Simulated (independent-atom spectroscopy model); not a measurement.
Simulated: angle-resolved photoelectron peak ratio of a uniform film on a substrate, with effective attenuation lengths from TPP-2M inelastic mean free paths (nominal band gaps) corrected for elastic scattering by the single-scattering albedo, Dirac-Hartree-Slater cross sections, magic-angle geometry in the dipole approximation. Angles are from the surface normal. Film Al₂O₃ (3.63 g/cm³) on SiC (3.21 g/cm³), photon energy 5414.7 eV, peaks Al 1s (film) and Si 1s (substrate).

Attenuation lengths: 7.15 nm for the film peak in the film, 6.70 nm for the substrate peak in the film and 5.94 nm in the substrate.

Problem. The model is R = R∞·[1 − exp(−d/(L_f cos θ))]/exp(−d/(L_s cos θ)), with L_f and L_s the lengths of the film and substrate peaks in the film, and R∞ = 0.8136 the ratio of the two bulk signals. How thick is the film?

```csv
emission angle (°),film/substrate ratio
0,0.178
10,0.181
20,0.191
30,0.209
40,0.241
45,0.264
50,0.296
55,0.339
```

Solution. d = 1.4 nm. At normal emission 1 − exp(−d/L_f) = 0.178 and exp(−d/L_s) = 0.811, which gives R ≈ 0.178.
